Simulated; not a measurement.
**CdIr$_{2}$ in the program, settings compared**

The command:

```bash
dft run input.yaml --threads 1 --pin off --max-ram 2560MiB --backend cpu --events-out ev --progress --plain --runs-dir out
```

The input file (plane waves):

```yaml
crystal:
  lattice:
    - [0.0, 3.736292, 3.736292]
    - [3.736292, 0.0, 3.736292]
    - [3.736292, 3.736292, 0.0]
  atoms:
    - { symbol: Ir, position: [0.625, 0.625, 0.625] }
    - { symbol: Ir, position: [0.125, 0.625, 0.625] }
    - { symbol: Ir, position: [0.625, 0.625, 0.125] }
    - { symbol: Ir, position: [0.625, 0.125, 0.625] }
    - { symbol: Cd, position: [0.0, 0.0, 0.0] }
    - { symbol: Cd, position: [0.25, 0.25, 0.25] }
  symmetry: { tolerance: 0.0003 }
kpoints:
  mp_grid: { grid: [4, 4, 4], shift: [0, 0, 0] }
magnetization:
  spin_polarized: false
scf:
  occupations: { method: gaussian, width: 0.0765 }
hamiltonian:
  pseudopotentials: { kind: paw }
  xc: r2scan
basis:
  ecutwfc: 500
output:
  forces: true
  stress: true
  eigenvalues: true
```

Origin of the cell: a known structure type with other elements, at an estimated volume, so it need not be a known compound.

Output of this run (shortened):

```
SCF iter   1: F=—  HF=-64329.745029 eV  Δρ=1.63e-2  dr2=2.41e-1  dr2_τ=1.88e-1  defer=7
SCF iter   2: F=—  HF=-64329.771005 eV  Δρ=8.01e-3  dr2=6.26e-2  dr2_τ=5.06e-3  defer=29
SCF iter   3: F=—  HF=-64329.768302 eV  Δρ=1.86e-3  dr2=6.28e-3  dr2_τ=2.73e-4  defer=29
SCF iter   4: F=—  HF=-64329.768207 eV  Δρ=5.40e-4  dr2=6.87e-4  dr2_τ=1.33e-5  defer=29
SCF iter   5: F=—  HF=-64329.768157 eV  Δρ=1.88e-4  dr2=3.48e-5  dr2_τ=3.96e-6  defer=29
SCF iter   6: F=—  HF=-64329.768170 eV  Δρ=4.28e-5  dr2=1.03e-6  dr2_τ=1.63e-7  defer=29
SCF iter   7: F=—  HF=-64329.768172 eV  Δρ=1.30e-5  dr2=1.39e-7  dr2_τ=9.22e-9
SCF iter   8: F=-64329.768172 eV  HF=-64329.768172 eV  Δρ=4.65e-6  dr2=1.77e-8  dr2_τ=9.87e-10
SCF 1 converged in 8 iterations: F = -64329.768172 eV  dr2 = 1.77e-8
SCF converged after 8 iterations
Free energy (F): -64329.768172 eV
Harris-Foulkes:  -64329.768172 eV  (|F-HF|=7.60e-9)
Internal energy: -64329.733676 eV  (E = F + TS)
E sigma→0 (E₀):  -64329.750924 eV
Entropy (-TS):   -0.034496 eV (-5.749 meV/atom)
Fermi energy:    19.016343 eV
--- Per-component energies (eV) ---
  E_band       = -1404.732359
  E_kinetic    = 3500.058988
  E_local      = -10620.507983  (includes V_loc(G=0)·N_el)
  E_nonlocal   = 370.469174
  E_hartree    = 4566.101080
  E_xc         = -1354.679528
  E_vxc        = -1820.490582  (∫ρ·V_xc dr)
  E_paw        = -45212.868227  (= ΣΔE_a)
  E_vpaw       = -2083.962789  (= ΣTr[D̂ρ^β])
  E_aug_tail   = -0.000056  (compensation charges beyond the density's cutoff)
  E_vtau       = 117.503649  (kinetic-family band-sum trace: ∫τ·v_τ [+ j·A + Jᵃ·Aᵃ] dr)
  E_ewald      = -15575.910008
  E_core_change = -2.397115  (= ΣΔE_core)
  E_smearing   = -0.034496  (= −TS)
  Σ components = -64329.768172   (vs F -64329.768172, Δ=0.00e0)
--- Forces (eV/Å), atoms counted from 1 ---
  atom   1  Ir     0.000000    -0.000000    -0.000000
  atom   2  Ir     0.000000    -0.000000     0.000000
  atom   3  Ir     0.000000     0.000000    -0.000000
  atom   4  Ir     0.000000    -0.000000     0.000000
  atom   5  Cd    -0.000000    -0.000000    -0.000000
  atom   6  Cd    -0.000000     0.000000     0.000000
  max |Σ_I F_I| component: 3.24e-17 eV/Å
--- Stress (GPa, compression-positive) ---
       -6.103820       0.000000       0.000000
       -0.000000      -6.103820       0.000000
        0.000000      -0.000000      -6.103820
  P = ⅓ Tr σ = -6.1038 GPa (-61.038 kbar)
```

The same input was run again with these changes:

1. `hamiltonian.dispersion` default → d4; `kpoints.mp_grid.shift` [0, 0, 0] → [0.5, 0.5, 0.5]; `basis.xc_grid` default → 3
2. `scf.mixing.algorithm` default → broyden; `scf.mixing.beta` default → 0.1; `scf.mixing.ndim` default → 2; `scf.occupations.width` 0.0765 → default; `scf.occupations.method` gaussian → tetrahedron_uncorrected
3. `scf.lower_state_search` default → "off"; `scf.eigensolver.kind` default → davidson; `basis.precision` default → f64; `scf.occupations.width` 0.0765 → 0.1
4. `magnetization` { spin_polarized: false } → default; `crystal.atoms[0].spin` default → 2.0; `scf.max_iter` default → 75; typed moments: Ir1 2

| run | end | SCF iterations | P (GPa) | max force component (eV/Å) | gap on mesh (eV) | moment (μB) | ΔE(σ→0) (meV/atom) |
| --- | --- | --- | --- | --- | --- | --- | --- |
| base | converged | 8 | -6.10 | 0.000 | none | – | 0 |
| 1 | converged | 8 | -8.26 | 0.003 | none | – | – |
| 2 | converged | 17 | -5.86 | 0.000 | none | – | 16.66 |
| 3 | converged | 8 | -6.10 | 0.000 | none | – | -0.76 |
| 4 | input refused | 0 | – | – | – | – | – |

Energies are compared only where functional, datasets, charge and starting cell are the same.

Caveats of the base run: no moments, though an odd count or open d shells may carry them; no spin-orbit coupling, though heavy elements are present; the k mesh is coarse if the cell is a metal.

Run 1: the k mesh keeps only part of the crystal's symmetry.

The base run ran for 4.2 s on 1 thread of Intel(R) Xeon(R) 6975P-C (Granite Rapids) (shared host), peak memory 0.81 GiB, from the program's own first density.
